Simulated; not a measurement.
Given:

SrTiO$_{3}$:
Space group Pm-3m (No. 221); a = 3.9075 Å, b = 3.9075 Å, c = 3.9075 Å, α = 90.00°, β = 90.00°, γ = 90.00°

```tsv
atom	site	symmetry	x	y	z
Sr	1a	m-3m	0.0000	0.0000	0.0000
Ti	1b	m-3m	0.5000	0.5000	0.5000
O	3c	4/mm.m	0.0000	0.5000	0.5000
```

This is the r²SCAN-relaxed structure.

Question: All from the unnamed program at the r²SCAN level (PAW), unless another level is named. Predict the Born charges (a third of the trace).

Answer: Sr +2.52, Ti +7.14, O -3.22 e.

Question: Next, the electronic dielectric constant ε∞ (DFPT)?

Answer: 5.64.

Question: Predict the Bader charges.

Answer: Sr +1.63, Ti +2.34, O -1.32 e.

The cell was relaxed with r²SCAN under the symmetry of its start. At this level the phase is dynamically unstable (imaginary phonons). The run is not spin-polarised. Spin–orbit coupling is left out wherever it is not named.

Potentials: the earlier of the program's two PAW sets. The files were generated under PBE; for other functionals the program regenerates the frozen cores, and for LDA and PBEsol the local potential too.
